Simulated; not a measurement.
The relaxed structure here is a generated cell of TaN: the first start was made by placing the elements on the sites of a structure type, and it relaxed to a slightly distorted rock-salt arrangement. Known forms of TaN include the undistorted rock salt (space group No. 225); the distorted cell itself may be hypothetical.

A relaxed structure of TaN. These are PBE (plane waves to 420 eV, PAW, scalar-relativistic) values and carry that method's errors.

```cif
data_N4Ta4
_chemical_formula_sum 'Ta4 N4'
_space_group_name_H-M_alt 'P 1'
_space_group_IT_number 1
_cell_length_a 4.41680
_cell_length_b 4.41680
_cell_length_c 4.41680
_cell_angle_alpha 90.000
_cell_angle_beta 90.000
_cell_angle_gamma 90.000
loop_
_space_group_symop_operation_xyz
  'x, y, z'
loop_
_atom_site_label
_atom_site_type_symbol
_atom_site_fract_x
_atom_site_fract_y
_atom_site_fract_z
_atom_site_occupancy
Ta1 Ta 0.23247 0.23247 0.23247 1
Ta2 Ta 0.73247 0.26753 0.76753 1
Ta3 Ta 0.76753 0.73247 0.26753 1
Ta4 Ta 0.26753 0.76753 0.73247 1
N1 N 0.76701 0.76701 0.76701 1
N2 N 0.26701 0.73299 0.23299 1
N3 N 0.23299 0.26701 0.73299 1
N4 N 0.73299 0.23299 0.26701 1
```

Task: Find the space group and the Wyckoff positions (tolerance 0.01 Å).

Result: Space group P2₁3 (No. 198); a = b = c = 4.4168 Å, α = β = γ = 90.00°

```json
[
 {"atom": "Ta", "site": "4a", "symmetry": ".3.", "x": "0.2325", "y": "0.2325", "z": "0.2325"},
 {"atom": "N", "site": "4a", "symmetry": ".3.", "x": "0.7670", "y": "0.7670", "z": "0.7670"}
]
```

Task: Give the shortest distances between elements (the closest pairs, up to four, under 3.6 Å).

Result: N–Ta 2.21 Å; Ta–Ta 3.02 Å; N–N 3.02 Å.

The volume per atom comes out as 10.77 Å³ and the density is 15.03 g/cm³. The band gap is zero (metallic). The density of states at the Fermi level is about 0.50 states/eV/atom (0.05 eV Fermi–Dirac broadening, 11×11×11 k-mesh).

The run was done without spin polarisation.

The run could not lose the symmetry of its start, so the end can be a saddle point.
